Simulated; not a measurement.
Input:

Input:
```yaml
crystal:
  lattice:
    - [0.0, 3.0687173719, 3.0687173719]
    - [3.0687173719, 0.0, 3.0687173719]
    - [3.0687173719, 3.0687173719, 0.0]
  atoms:
    - { symbol: Ba, position: [0.0, 0.0, 0.0] }
    - { symbol: F, position: [0.25, 0.25, 0.25] }
    - { symbol: F, position: [0.75, 0.75, 0.75] }
kpoints:
  mp_grid: { grid: [8, 8, 8] }
  band_path:
    path:
      - [[0.0, 0.0, 0.0], [0.5, 0.0, 0.5], [0.625, 0.25, 0.625]]  # Γ-X-U
      - [[0.375, 0.375, 0.75], [0.0, 0.0, 0.0], [0.5, 0.5, 0.5], [0.5, 0.25, 0.75], [0.5, 0.0, 0.5]]  # K-Γ-L-W-X
      - [VBM, CBM]
    npoints: 18
basis: { xc_grid: 2 }
hamiltonian:
  xc: pbesol
  pseudopotentials: { kind: paw }
scf:
  n_extra_bands: 8
  convergence: { dr2_threshold: 0.0000000001 }
  occupations: { method: fixed }
checkpoint: { write: static.run }
output:
  forces: true
  stress: true
  eigenvalues: true
  cutoff_correction: 700 eV
  dos:
    e_range: [-15.0, 12.0]
    de: 0.05
    nscf_kmesh: { grid: [12, 12, 12] }
    projected: { site_lists: { cell: [Ba, F] } }
```

Output (shortened):

```
Pseudopotential: Ba, paw, valence charge 10
Pseudopotential: F, paw, valence charge 7
Functional definition: PBEsol
Crystal: 3 atoms, lattice volume = 57.796 Å³
Basis set: ecut = 420 eV, 1139 PW (Γ), exchange–correlation on 60×60×60 points (8 copies of the dense FFT grid, shifted against one another)
Bands: 20, of which v1, the nominal top of the filled ones, is band 12 counted from 1 (11 counted from 0)
Symmetry: 48 space group operations
Space group: Fm-3m (ITA 225), of the structure as read, at distance tolerance 3.9e-5 Å
k-points: 29 of 512
SCF iter   1: F=—  HF=-7469.635621 eV  |F-HF|=—  |Δ(HF+E_count)|=         —  Δρ=1.22e-2  dr2=5.51e-2  ethr=1.77e-3  ⟨swp⟩=4.7  Hψ=2779  notcnv=0  defer=157
preconditioner: auto → none
SCF iter   2: F=—  HF=-7469.623980 eV  |F-HF|=—  |Δ(HF+E_count)|=   1.16e-2  Δρ=6.77e-3  dr2=1.62e-2  ethr=2.29e-4  ⟨swp⟩=2.2  Hψ=1208  notcnv=0  defer=163
SCF iter   3: F=—  HF=-7469.619370 eV  |F-HF|=—  |Δ(HF+E_count)|=   4.61e-3  Δρ=5.26e-4  dr2=1.04e-4  ethr=6.73e-5  ⟨swp⟩=2.5  Hψ=766  notcnv=0  defer=168
SCF iter   4: F=—  HF=-7469.619453 eV  |F-HF|=—  |Δ(HF+E_count)|=   8.31e-5  Δρ=3.09e-4  dr2=3.14e-5  ethr=4.34e-7  ⟨swp⟩=2.1  Hψ=863  notcnv=0  defer=170
SCF iter   5: F=—  HF=-7469.619471 eV  |F-HF|=—  |Δ(HF+E_count)|=   1.83e-5  Δρ=4.56e-5  dr2=6.77e-7  ethr=1.31e-7  ⟨swp⟩=2.1  Hψ=652  notcnv=0  defer=161
SCF iter   6: F=—  HF=-7469.619471 eV  |F-HF|=—  |Δ(HF+E_count)|=   4.89e-7  Δρ=7.10e-6  dr2=1.37e-8  ethr=2.82e-9  ⟨swp⟩=2.0  Hψ=672  notcnv=0  defer=155
SCF iter   7: F=—  HF=-7469.619471 eV  |F-HF|=—  |Δ(HF+E_count)|=  3.52e-10  Δρ=9.31e-7  dr2=2.01e-10  ethr=5.73e-11  ⟨swp⟩=2.2  Hψ=735  notcnv=0  defer=155
SCF iter   8: F=-7469.619471 eV  HF=-7469.619471 eV  |F-HF|=4.55e-12  |Δ(HF+E_count)|=  1.27e-11  Δρ=8.98e-8  dr2=3.97e-12  ethr=1.00e-12  ⟨swp⟩=13.2  Hψ=4938  notcnv=0
SCF 1 converged in 8 iterations: F = -7469.619471 eV  dr2 = 3.97e-12
NSCF: frozen V_eff on 16 k-points
NSCF: frozen V_eff on 16 k-points
NSCF: frozen V_eff on 16 k-points
NSCF: frozen V_eff on 15 k-points
NSCF: frozen V_eff on 3 k-points
NSCF: frozen V_eff on 8 k-points
NSCF: frozen V_eff on 8 k-points
NSCF: frozen V_eff on 7 k-points
NSCF: frozen V_eff on 2 k-points
NSCF: frozen V_eff on 6 k-points
NSCF: frozen V_eff on 5 k-points
NSCF: frozen V_eff on 2 k-points
NSCF: frozen V_eff on 129 k-points
NSCF: frozen V_eff on 72 k-points
SCF converged after 8 iterations
Free energy (F): -7469.619471 eV
Harris-Foulkes:  -7469.619471 eV  (|F-HF|=4.55e-12)
Internal energy: -7469.619471 eV  (E = F + TS)
E sigma→0 (E₀):  -7469.619471 eV
Estimated correction to a cutoff of 700 eV: -0.011347 eV
Fermi energy:    3.298160 eV
--- Per-component energies (eV) ---
  E_band       = -96.961941
  E_kinetic    = 582.979134
  E_local      = -1526.174118  (includes V_loc(G=0)·N_el)
  E_nonlocal   = 205.706129
  E_hartree    = 574.879462
  E_xc         = -326.103466
  E_vxc        = -340.934340  (∫ρ·V_xc dr)
  E_paw        = -5527.513909  (= ΣΔE_a)
  E_vpaw       = -168.301813  (= ΣTr[D̂ρ^β])
  E_aug_tail   = 0.004057  (compensation charges beyond the density's cutoff)
  E_ewald      = -1453.633079
  E_core_change = 0.236318  (= ΣΔE_core)
  E_smearing   =  0.000000  (= −TS)
  E_closure    = 0.000000  (closes the sum)
  Σ components = -7469.619471   (vs F -7469.619471, Δ=0.00e0)
  [band-id]    e_kinetic+e_local+e_nonlocal+2·e_hartree+e_vxc+e_vpaw+e_augmentation_tail = -96.962026   (vs E_band -96.961941, Δ=-8.48e-5)
--- Forces (eV/Å), atoms counted from 1 ---
  atom   1  Ba     0.00000000     0.00000000     0.00000000
  atom   2  F      0.00000000     0.00000000     0.00000000
  atom   3  F      0.00000000     0.00000000     0.00000000
  max |Σ_I F_I| component: 1.39e-17 eV/Å
--- Stress (GPa, compression-positive) ---
       -0.001599       0.000000       0.000000
        0.000000      -0.001599       0.000000
        0.000000       0.000000      -0.001599
  P = ⅓ Tr σ = -0.0016 GPa (-0.016 kbar)
--- Band table (eV; the first three rows and the last of 29) ---
  k-point 0: bands = ["-19.5922", "-15.5636", "-15.4561", "-4.3719", "-4.3719", "-4.3719", "1.6897", "1.6897", "1.6897", "3.1774", "3.1774", "3.1774", "10.1257", "12.6073", "12.6073", "14.9406", "14.9406", "14.9406", "15.9663", "15.9663"]
  k-point 1: bands = ["-19.5567", "-15.5800", "-15.5017", "-4.4059", "-4.4010", "-4.4010", "1.7603", "1.7603", "1.8672", "3.0661", "3.1588", "3.1588", "10.4895", "12.5920", "12.5920", "14.7235", "14.9477", "14.9477", "15.7850", "16.0884"]
  k-point 2: bands = ["-19.4671", "-15.6538", "-15.5816", "-4.4783", "-4.4690", "-4.4690", "1.9222", "1.9222", "2.2969", "2.8403", "3.1245", "3.1245", "11.3124", "12.5809", "12.5809", "14.2305", "14.9833", "14.9833", "15.4875", "16.2769"]
  k-point 28: bands = ["-19.2345", "-15.8088", "-15.8088", "-4.8545", "-4.5056", "-4.5056", "1.9928", "2.6951", "2.9304", "2.9304", "2.9467", "3.0385", "10.8534", "13.2431", "13.3418", "13.3418", "15.5604", "15.8347", "15.8347", "16.3613"]
```

Cost: around 15 core-seconds (rough) on shared cores.

The cell was relaxed with PBEsol under the symmetry of its start. Spin–orbit coupling is left out wherever it is not named.

Potentials: the later of the program's two PAW sets.

The program is a plane-wave DFT code.
